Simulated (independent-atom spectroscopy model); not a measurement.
Ca₃PbO: calculated X-ray and electron spectroscopy data

Density 5.008 g/cm³ (from a cell in the Crystallography Open Database); formula mass 343 g/mol; mass fractions Ca 35.0 %, Pb 60.3 %, O 4.7 %.

**Photoelectron survey.** Peak areas are calculated for a homogeneous solid (computed cross sections, dipole angular factors, TPP-2M paths, tabulated binding energies of the elements, no chemical shifts). The TPP-2M gap parameter is set to 0, which shortens the paths if the solid is an insulator. Listed are full shells bound by more than 14 eV, with kinetic energy above 150 eV and area above 1 % of the strongest (a doublet is listed only if both partners pass the cuts on binding and kinetic energy, and then whole if its stronger partner passes 1 %); Auger lines and the 2s levels of N, O and F are left out, and shallow levels are bands in real solids.

Conditions: photon energy 1486.7 eV, 54.7° between source and analyser.

```csv
binding energy (eV),assignment,relative intensity
18.1,Pb 5d5/2,13.3
20.7,Pb 5d3/2,9.4
25.4,Ca 3p,12.7
44.3,Ca 3s,8.8
83.3,Pb 5p3/2,10.9
106.4,Pb 5p1/2,4.2
136.9,Pb 4f7/2,100.0
141.7,Pb 4f5/2,78.4
147.0,Pb 5s,4.3
346.2,Ca 2p3/2,68.7
349.7,Ca 2p1/2,35.3
412.2,Pb 4d5/2,86.9
434.3,Pb 4d3/2,58.2
438.4,Ca 2s,51.3
532.0,O 1s,17.7
643.5,Pb 4p3/2,35.6
761.9,Pb 4p1/2,10.5
891.8,Pb 4s,8.6
```

**Core-loss edges.** Calculated core-loss signals from Born partial cross sections, each subshell integrated from its own tabulated edge; fine structure, white lines and giant resonances are missing. Listed are K, p, d and f edges from 35 to 3200 eV; where a pair is split by more than 0.35 of the window only the lower edge is given, and overlap of windows is ignored.

Conditions: 100 keV beam, collection semi-angle 20 mrad, window 200 eV.

| edge (eV) | assignment | relative intensity | cross section (b) |
| --- | --- | --- | --- |
| 83 | Pb O2,3 | 84.7 | 65400 |
| 137 | Pb N6,7 | 92.5 | 71500 |
| 346 | Ca L2,3 | 100.0 | 25700 |
| 412 | Pb N4,5 | 7.5 | 5790 |
| 532 | O K | 4.2 | 3270 |
| 644 | Pb N3 | 1.7 | 1290 |
| 2484 | Pb M5 | 0.32 | 245 |
| 3066 | Pb M3 | 0.053 | 41.2 |

**X-ray optical constants.** Calculated from Henke scattering factors for independent atoms, n = 1 − δ + iβ; rough below about 100 eV and near edges. The attenuation length counts photoabsorption alone, and no critical angle is given where β exceeds 0.3 δ.

| hν (eV) | δ | β | attenuation length (μm) | critical angle (°) |
| --- | --- | --- | --- | --- |
| 59.8 | 8.165e-02 | 4.803e-02 | 0.0344 | – |
| 91.84 | 3.937e-02 | 1.908e-02 | 0.0563 | – |
| 183.3 | 9.479e-03 | 2.364e-03 | 0.228 | 7.89 |
| 187 | 9.029e-03 | 2.255e-03 | 0.234 | 7.70 |
| 1486.7 | 3.400e-04 | 7.420e-05 | 0.894 | 1.49 |
| 5414.7 | 3.003e-05 | 5.004e-06 | 3.64 | 0.444 |
| 5420 | 2.998e-05 | 4.987e-06 | 3.65 | 0.444 |
| 6403.8 | 2.173e-05 | 2.749e-06 | 5.61 | 0.378 |
| 8047.8 | 1.378e-05 | 1.206e-06 | 10.2 | 0.301 |

The total electron density is 1.32 per Å³.

**Photon attenuation.** Calculated by the mixture rule from the Elam, Ravel and Sieber tables (narrow beam).

```
hν (keV)  μ/ρ (cm²/g)  half-value layer (mm)  photo (%)  coherent (%)  incoherent (%)
    1.69         1595               0.000868       99.5           0.5             0.0
      10        111.8                 0.0124       97.0           3.0             0.1
    17.1        84.51                 0.0164       97.7           2.2             0.1
   17.48        79.91                 0.0173       97.6           2.3             0.1
      30        19.74                 0.0701       94.9           4.6             0.5
   140.5        1.498                  0.924       87.5           5.1             7.4
     150        1.280                   1.08       86.2           5.3             8.5
     200       0.6564                   2.11       78.3           6.2            15.5
     388       0.1872                   7.40       49.5           6.3            44.1
   661.7      0.09731                   14.2       27.0           4.4            68.6
```
